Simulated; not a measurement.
Crystals of one structure type (fluorite), relaxed and computed with an electronic-structure code at the PBE level (PAW).

```tsv
crystal	a (Å)	ΔH_f (eV/atom)	B₀ by P(V) fit (GPa)
ZrSi2	6.289	0.21	81.0
GeSe2	6.602	0.27	50.4
ZrGe2	6.480	0.05	75.3
ZrSe2	…	…	…
SnSe2	6.885	0.09	47.2
```

Problem. Some entries are withheld; supply them.

Solution. 
- ZrSe2, a (Å): 6.598
- ZrSe2, ΔH_f (eV/atom): -1.02
- ZrSe2, B₀ by P(V) fit (GPa): 83.4

Constructed cells (a structure type filled with these elements, in neither database checked): ZrSi2, fluorite; GeSe2, fluorite; ZrGe2, fluorite; ZrSe2, fluorite; SnSe2, fluorite. All cells were relaxed under the symmetry of their starts (and spin orders); stability against distortions was not tested throughout. Rows with no word on spin ran without spin polarisation. Scalar-relativistic: spin–orbit coupling is off unless named, which matters more the heavier the elements.

Potentials: the later of the program's two PAW sets.

Formation energies count from the lowest solids of the elements computed at the same level, not from gases.
